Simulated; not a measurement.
**Relaxation of GaSi**

Level of theory: DFT PBE, scalar-relativistic, plane waves, PAW. (420 eV cutoff, 12×12×12 k-mesh, Gaussian smearing of 0.10 eV, no spin polarisation)

What was changed in YSi: Y → Ga on all its sites, cell and atoms relaxed.

Command:

```bash
dft run input.yaml --threads 1 --pin off --max-ram 2560MiB --backend cpu --events-out ev --progress --plain --runs-dir out
```

Input:

```yaml
crystal:
  lattice:
    - [1.8921839866, -5.3421045209, 0.0]
    - [1.8921839866, 5.3421045209, 0.0]
    - [0.0, 0.0, 3.5253859464]
  atoms:
    - { symbol: Ga, position: [0.1614203555, 0.8385796445, 0.25] }
    - { symbol: Ga, position: [0.8385796445, 0.1614203555, 0.75] }
    - { symbol: Si, position: [0.419808852, 0.580191148, 0.25] }
    - { symbol: Si, position: [0.580191148, 0.419808852, 0.75] }
basis:
  ecutwfc: 420
kpoints:
  mp_grid: { grid: [12, 12, 12] }
hamiltonian:
  xc: pbe
scf:
  occupations: { method: gaussian, width: 0.1 }
output:
  forces: true
  stress: true
  eigenvalues: true
relax:
  adjacent_minimum: "off"
  f_tol: 0.01
  max_steps: 60
  cell: { stress_tol: 0.1 }
```

F is the free energy. Steps run on the plane waves of an earlier cell, but the last one, and at times one on the way, on a freshly chosen basis, so a repeated geometry can differ a little in energy.

Steps:

```csv
step,F − F(1) (eV),largest force component (eV/Å),V (Å³/atom),P (GPa)
1,0.0000,0.013,17.818,-0.14
2,-0.0123,0.185,17.741,-0.03
3,-0.0225,0.055,17.734,-0.07
4,-0.0237,0.005,17.706,0.03
5,-0.0240,0.009,17.723,0.00
6,-0.0239,0.009,17.723,0.00
```

Relaxed structure:

```xyz
4
Lattice="1.9108 -5.1876 0.0000 1.9108 5.1876 0.0000 0.0000 0.0000 3.5759" Properties=species:S:1:pos:R:3 pbc="T T T"
Ga    1.9108    3.5265    0.8940
Ga    1.9108   -3.5265    2.6819
Si    1.9108    0.8466    0.8940
Si    1.9108   -0.8466    2.6819
```

It takes space group Cmcm (No. 63, orthorhombic). Conventional cell: a = 3.822 Å, b = 10.375 Å, c = 3.576 Å, α = 90.00°, β = 90.00°, γ = 90.00°. Ga (site symmetry m2m) is surrounded by 5 Si at 2.68 to 2.74 Å. Si (site symmetry m2m) is surrounded by 2 Si at 2.46 Å and 5 Ga at 2.68 to 2.74 Å.

The run converged. Time: 74 s on 1 thread of Intel(R) Xeon(R) 6975P-C (Granite Rapids), with other jobs on the host, peak memory 0.72 GiB.